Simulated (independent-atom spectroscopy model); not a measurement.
**X-ray reflectivity of Ag / La₂O₃ / Sn / MgF₂ / GaN**

Model calculation of the specular X-ray reflectivity by Parratt recursion with Névot-Croce roughness and Henke factors; no beam divergence or background; θ is the grazing angle of incidence, not 2θ. Photon energy 17479.3 eV; layers from the top.

```
layer  density (g/cm³)  thickness (nm)  roughness of its top (nm)
   Ag             9.34            3.83                        0.8
La₂O₃             5.77            3.01                       0.25
   Sn              6.7            10.6                       0.97
 MgF₂             3.06            2.68                       0.38
  GaN             6.15       substrate                       0.81
```

(θ (°), log₁₀ R): (0.070, -0.01), (0.090, -0.01), (0.110, -0.02), (0.130, -0.03), (0.150, -0.08), (0.170, -0.34), (0.190, -0.86), (0.210, -1.26), (0.230, -0.94), (0.250, -1.03), (0.270, -1.45), (0.290, -1.94), (0.310, -1.68), (0.330, -1.57), (0.350, -1.72), (0.370, -2.16), (0.390, -2.92), (0.410, -2.75), (0.430, -2.49), (0.450, -2.57), (0.470, -2.94), (0.490, -3.78), (0.510, -4.52), (0.530, -3.80), (0.550, -3.83), (0.570, -4.30), (0.590, -4.51), (0.610, -4.02), (0.630, -3.85), (0.650, -3.92), (0.670, -4.20), (0.690, -4.58), (0.710, -4.48), (0.730, -4.17), (0.750, -4.01), (0.770, -4.00), (0.790, -4.13), (0.810, -4.42), (0.830, -4.81), (0.850, -4.86)

The reflectivity stays below one half from 0.17° on. Away from its ends the grid shows 6 minima deeper than 0.02 in log₁₀ R, and log₁₀ R is -4.9 at 0.85°.
